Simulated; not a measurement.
NbAgAs2 and its competing phases

These are results of an electronic-structure code, DFT PBE, scalar-relativistic, plane waves, PAW, not measurements. All cells share a 420 eV cutoff and Γ-centred k meshes spaced at most about 0.3 Å⁻¹ (about 0.25 or finer for metals, 2π included). No spin polarisation.

Energies over the elements count from the elements' standard structures at the same level, with no fitted energy shifts.

All energies are static (0 K, no zero-point motion). The reference form of As is held partly by dispersion forces, which this level lacks.

The competitors are the elements and 8 reference phases of this chemical system (from databases or known types: Ag3As, Nb2As, Nb3As, Nb4As3, Nb5As3, Nb7As4, NbAs, NbAs2), relaxed at the same level; other known phases may be missing.

The candidate was reached from: Mg2AgPd type (P4/mmm).

```cif
data_structure
_symmetry_space_group_name_H-M 'P4/mmm'
_symmetry_Int_Tables_number 123
_cell_length_a 3.3927
_cell_length_b 3.3927
_cell_length_c 6.2303
_cell_angle_alpha 90.000
_cell_angle_beta 90.000
_cell_angle_gamma 90.000
_cell_volume 71.72
loop_
_atom_site_label
_atom_site_type_symbol
_atom_site_symmetry_multiplicity
_atom_site_Wyckoff_symbol
_atom_site_fract_x
_atom_site_fract_y
_atom_site_fract_z
_atom_site_occupancy
Nb1 Nb 1 b 0.00000 0.00000 0.50000 1
Ag1 Ag 1 a 0.00000 0.00000 0.00000 1
As1 As 2 h 0.50000 0.50000 0.27887 1
```

**Question.** Into what would it decompose?

**Answer.** Its formation energy is -0.152 eV/atom. The lowest competing mixture at this composition is this:

| phase | space group | source | share of atoms | ΔE_f (eV/atom) |
| --- | --- | --- | --- | --- |
| Ag | - | element | 0.2500 | -0.0048 |
| NbAs2 | C2/m (No. 12) | COD | 0.7500 | -0.538 |

The lowest database cell of Ag (-0.0048) lies slightly below the reference, hence the non-zero entry.

The mixture lies at -0.405 eV/atom, and the candidate lies 0.25 eV/atom above it. The candidate matches no cell in the subsets of the Crystallography Open Database and the Materials Project at hand. The margin is far too high for a likely synthesis.
